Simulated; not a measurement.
## Profile along the La–Se line in LaSe (rock salt)

LaSe (rock salt)

```cif
data_LaSe
_chemical_formula_sum 'La1 Se1'
_space_group_name_H-M_alt 'P 1'
_space_group_IT_number 1
_cell_length_a 4.31833
_cell_length_b 4.31833
_cell_length_c 4.31833
_cell_angle_alpha 60.000
_cell_angle_beta 60.000
_cell_angle_gamma 60.000
loop_
_space_group_symop_operation_xyz
  'x, y, z'
loop_
_atom_site_label
_atom_site_type_symbol
_atom_site_fract_x
_atom_site_fract_y
_atom_site_fract_z
_atom_site_occupancy
La1 La 0.00000 0.00000 0.00000 1
Se1 Se 0.50000 0.50000 0.50000 1
```

Fields along a shortest La–Se line of a {100} plane (3.05 Å), from La to Se, interpolated on the slice's grid (step about 0.1 Å). Level of theory: r2SCAN (plane waves to 500 eV, PAW, scalar-relativistic). k mesh 13×13×13. Near the nuclei the fields are pseudised (PAW); where an atom keeps semicore shells as valence, they peak there. LaSe is run without spin polarisation. LaSe was relaxed with its symmetry unable to fall.

| distance from La (Å) | valence electron density (e/Å³) | electron localisation function |
|---|---|---|
| 0.00 | 1.36 | x |
| 0.15 | 1.37 | x |
| 0.30 | 1.44 | x |
| 0.46 | 1.58 | x |
| 0.61 | 1.63 | 0.73 |
| 0.76 | 1.42 | 0.82 |
| 0.92 | 1.01 | 0.81 |
| 1.07 | 0.61 | 0.66 |
| 1.22 | 0.36 | 0.34 |
| 1.37 | 0.24 | 0.15 |
| 1.52 | 0.21 | 0.17 |
| 1.68 | 0.25 | 0.38 |
| 1.83 | 0.34 | 0.65 |
| 1.98 | 0.49 | 0.76 |
| 2.14 | 0.72 | 0.79 |
| 2.29 | 1.21 | 0.78 |
| 2.44 | 2.87 | 0.70 |
| 2.59 | 7.84 | x |
| 2.75 | 19.61 | x |
| 2.90 | 36.50 | x |
| 3.05 | 45.44 | x |

x: too close to a nucleus for the ELF to mean much.

Density on the La–Se line (3.05 Å) at its midpoint: 0.21 e/Å³. ELF at that point: 0.17.
